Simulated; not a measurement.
The numbers come from plane-wave PAW DFT: r2SCAN, no spin polarisation, 500 eV, 7×7×7 Γ-centred k points, gaussian occupations (width 0.0124 eV). Nothing was relaxed. The cell carries a charge of -1 e on a uniform background.

Computed maps in the lattice plane spanned by b (left to right, 5.81 Å, 18 points from zero) and c (bottom to top, 5.81 Å, 18 points from zero), 60° apart, at height 0.770 along a. The fields are smooth PAW ones with compensation charges, not the true ones near nuclei.

Valence density. Digits on a logarithmic scale: 0 up to 0.03 e/Å³, each further digit a factor of 1.6, 9 from 1.3 e/Å³ up:
```
456764322356653222
468997422468987422
369999742479999742
259999963369999973
236999974248999985
324799974225899996
312467764213589986
311134443111246765
222111222112223443
344432111234443222
357764211246776422
469997521247999743
469999742147999974
458999963136999996
556999974114799997
555689974212469986
555556654211235665
455544433233322344
```

ELF. Ten even steps from '0' (0.01) to '9' (0.88):
```
024420000047750000
168986200189998200
179889720189999920
059847960079978980
027977983039977995
004899985007999997
100378874000799997
000013431000037884
000000000000000110
024410000014530000
168874000037886200
179998500048999720
059879840038977960
028847971017974882
003988984003898894
010389984000479984
011025762000025762
000000110001000110
```

Problem. The cell is K$_{2}$NaVF$_{6}$. Which atoms lie within 0.2 Å of this plane, and where (fractions of b and c)?

Solution. F at (0.23, 0.23), F at (0.23, 0.77), F at (0.77, 0.23), K at (0.75, 0.75). The whole cell:
```yaml
crystal:
  lattice:
    - [0.00000, 4.10986, 4.10986]
    - [4.10986, 0.00000, 4.10986]
    - [4.10986, 4.10986, 0.00000]
  atoms:
    - { symbol: F, position: [0.77000, 0.23000, 0.23000] }
    - { symbol: F, position: [0.23000, 0.77000, 0.23000] }
    - { symbol: F, position: [0.23000, 0.77000, 0.77000] }
    - { symbol: F, position: [0.77000, 0.23000, 0.77000] }
    - { symbol: F, position: [0.23000, 0.23000, 0.77000] }
    - { symbol: F, position: [0.77000, 0.77000, 0.23000] }
    - { symbol: Na, position: [0.50000, 0.50000, 0.50000] }
    - { symbol: V, position: [0.00000, 0.00000, 0.00000] }
    - { symbol: K, position: [0.25000, 0.25000, 0.25000] }
    - { symbol: K, position: [0.75000, 0.75000, 0.75000] }
```

Origin: a known structure type with other elements, at an estimated volume, so it need not be a known compound. Caveats: no spin polarisation, so a magnetic state may lie lower; atoms or cell far from equilibrium; charged cell with a uniform background.

Timing: the run behind this (10 atoms in its input) took 58 s of wall time on one thread (processor not recorded). The program was a development build.
